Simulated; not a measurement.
Relaxed Al (space group P6_3/mmc):

```
CELL_PARAMETERS angstrom
      5.61231     0.00000     0.00000
     -1.40308     2.43020     0.00000
      0.00000     0.00000     9.30467
ATOMIC_POSITIONS crystal
  Al 0.00000 0.00000 0.00000
  Al 0.50000 0.00000 0.00000
  Al 0.00000 0.00000 0.50000
  Al 0.50000 0.00000 0.50000
  Al 0.16667 0.66667 0.25000
  Al 0.66667 0.66667 0.25000
  Al 0.33333 0.33333 0.75000
  Al 0.83333 0.33333 0.75000
```

A phonon eigenvector at M = (0.5, 0.0, 0.0) is frozen into this cell: atom i moves by Q times the vector below, so Q is the largest atomic displacement, in Å. The cell is held. (q is in reciprocal vectors of the primitive cell; the cell shown is doubled to hold the pattern.)

| atom | x | y | z |
|---|---|---|---|
| Al1 | 0.078 | 0.045 | -0.996 |
| Al2 | -0.078 | -0.045 | 0.996 |
| Al3 | 0.078 | 0.045 | 0.996 |
| Al4 | -0.078 | -0.045 | -0.996 |
| Al5 | -0.393 | -0.227 | 0.000 |
| Al6 | 0.393 | 0.227 | 0.000 |
| Al7 | 0.393 | 0.227 | 0.000 |
| Al8 | -0.393 | -0.227 | 0.000 |

All values below come from LDA (plane waves to 420 eV, PAW, scalar-relativistic). k mesh 19×19×5 (Γ-centred), Fermi-Dirac smearing 0.05 eV. The energy includes the smearing's −TS. With partly filled bands, energies and forces of such displacements shift with the k mesh and the smearing. Al was relaxed with its symmetry unable to fall. This structure of Al comes from the Materials Project and wasn't matched to a measured cell, so whether it has been observed is unchecked; the measured ambient cells at hand have space group No. 225. ΔE is measured from the undisplaced structure.

### Question
Estimate the ΔE (eV/cell) and −dE/dQ from forces (eV/Å) for Q (Å) = -0.067, -0.017, 0.033, 0.067, 0.100.

### Answer
```tsv
Q (Å)	ΔE (eV/cell)	−dE/dQ from forces (eV/Å)
-0.067	0.032	0.957
-0.017	0.002	0.237
0.033	0.008	-0.475
0.067	0.032	-0.957
0.100	0.072	-1.452
```

(For displaced atoms, the force is minus the slope of the energy, and its curvature is a force constant, which sets phonon frequencies.)
